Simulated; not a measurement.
A decomposition energy, worked out: Li3CaO4

Computed with DFT PBE, scalar-relativistic, plane waves, PAW. Settings: cutoff 420 eV, Γ-centred meshes spaced at most about 0.3 Å⁻¹, and about 0.25 Å⁻¹ or finer for metals (2π included), Gaussian smearing. Spin is collinear in cells that carry moments; the others ran without spin or lost their moments.

The zero of energy is the elements' standard structures at the same level (O₂ as a molecule); no fitted shifts are applied.

These are static total energies at zero pressure. Another magnetic order may lie lower.

A trial structure of Li3CaO4 (reached from: ordered mixture on the cation sites of rock salt; relaxed: space group Pm-3m (No. 221), a = 4.459 Å) has a formation energy of -1.422 eV/atom. At its composition the lowest mixture among the elements and 8 reference phases computed alike (known compounds that weren't computed, and may change it: CaO2, LiO3) consists of these:

| phase | source | ΔE_f (eV/atom) |
| --- | --- | --- |
| CaO (Fm-3m) | Materials Project | -2.947 |
| LiO (P6_3/mmc) | COD | -1.409 |

Task: Write the balanced decomposition and find its energy per atom, per formula unit and per mole of formula units.

Result: Balancing Li, Ca and O gives Li3CaO4 → CaO + 3 LiO. The left side holds 8 atoms, and the products take 2/8 (CaO) and 6/8 (LiO) of them. The mixture therefore lies at 2/8 × (-2.947) + 6/8 × (-1.409) = -1.794 eV/atom. The reaction energy is -1.794 − (-1.422) = -0.372 eV/atom. Times 8 atoms that is -2.976 eV per Li3CaO4, and times 96.485 it is -287 kJ per mole of Li3CaO4. Decomposition is downhill, so the trial structure is unstable against this mixture.
